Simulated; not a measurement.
Question: Li3P in space group P6_3/mmc (No. 194; Li on 2b, Li on 4f, P on 2c) is relaxed with r²SCAN (plane waves, PAW). What lattice parameters of the conventional cell result?

Answer: a = 4.228 Å, c = 7.557 Å.

Question: Give the free coordinates with the occupied sites.

Answer: In one choice of origin and axes:

| atom | site | symmetry | x | y | z |
|---|---|---|---|---|---|
| Li | 2b | -6m2 | 0.0000 | 0.0000 | 0.2500 |
| Li | 4f | 3m. | 0.6667 | 0.3333 | 0.0843 |
| P | 2c | -6m2 | 0.3333 | 0.6667 | 0.2500 |

Question: Is it a metal or does it have a gap at this level?

Answer: A gap of 1.10 eV, indirect.

The first step of the workflow began from a Materials Project structure, measured or hypothetical; the Crystallography Open Database files this formula in space group No. 194, but the cells were not matched. Whether it is the stable phase at ambient conditions was not checked. Symmetry was held in the r²SCAN relaxation; its stability against distortions is not shown here.

Potentials: the later of the program's two PAW sets.
